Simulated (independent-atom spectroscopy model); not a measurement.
Simulated ion backscattering from a thin film (Rutherford cross sections with L'Ecuyer screening, mean atomic weights, no energy loss or resonances); ideal resolution, and atoms about as light as the ion give no peak. Conditions: 1.5 MeV ⁴He ions, scattering angle 120°.

Task: Which composition gives this spectrum?

```
energy (keV)  relative intensity
         695                 8.3
        1308               100.0
        1335                46.7
        1391                96.8
```

In this model the signal per atom, relative to the largest, is 0.0143 for the peak at 695, 0.344 for the peak at 1308, 0.482 for the peak at 1335, 1.00 for the peak at 1391.

A. Sr₂Tb₂RhO₇
B. Sr₂Tb₃Rh₃O₈
C. Sr₂TbRh₂O₅
D. Sr₃TbRhO₆

Result: D. Assignments: 695 O, 1308 Sr, 1335 Rh, 1391 Tb. Intensity over signal per atom gives O 8.3/0.0143 ≈ 580, Sr 100.0/0.344 ≈ 290, Rh 46.7/0.482 ≈ 97, Tb 96.8/1.00 ≈ 97, in the ratio 6 : 3 : 1 : 1.
